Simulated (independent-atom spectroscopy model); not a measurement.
# X-ray reflectivity of Ni / Al₂O₃

Model calculation of the specular X-ray reflectivity by Parratt recursion with Névot-Croce roughness and Henke factors; no beam divergence or background; θ is the grazing angle of incidence, not 2θ. Photon energy 8047.8 eV; layers from the top.

```csv
layer,density (g/cm³),thickness (nm),roughness of its top (nm)
Ni,8.42,2.52,0.8
Al₂O₃,3.95,substrate,0.24
```

(θ (°), log₁₀ R): (0.100, -0.01), (0.150, -0.01), (0.200, -0.01), (0.250, -0.02), (0.300, -0.39), (0.350, -0.82), (0.400, -1.07), (0.450, -1.27), (0.500, -1.44), (0.550, -1.59), (0.600, -1.73), (0.650, -1.87), (0.700, -2.00), (0.750, -2.13), (0.800, -2.26), (0.850, -2.39), (0.900, -2.52), (0.950, -2.65), (1.000, -2.78), (1.050, -2.92), (1.100, -3.06), (1.150, -3.21), (1.200, -3.36), (1.250, -3.52), (1.300, -3.68), (1.350, -3.85), (1.400, -4.03), (1.450, -4.21), (1.500, -4.39), (1.550, -4.57), (1.600, -4.73), (1.650, -4.87), (1.700, -4.96), (1.750, -5.02), (1.800, -5.04), (1.850, -5.04), (1.900, -5.04), (1.950, -5.04), (2.000, -5.05), (2.050, -5.06), (2.100, -5.07), (2.150, -5.10), (2.200, -5.13), (2.250, -5.16), (2.300, -5.20), (2.350, -5.24), (2.400, -5.28), (2.450, -5.33), (2.500, -5.38), (2.550, -5.43), (2.600, -5.48), (2.650, -5.53), (2.700, -5.58), (2.750, -5.63), (2.800, -5.68), (2.850, -5.73), (2.900, -5.78), (2.950, -5.83), (3.000, -5.88), (3.050, -5.92)

The reflectivity stays below one half from 0.3° on. Away from its ends the grid shows no minima deeper than 0.02 in log₁₀ R, and log₁₀ R is -5.9 at 3.05°.
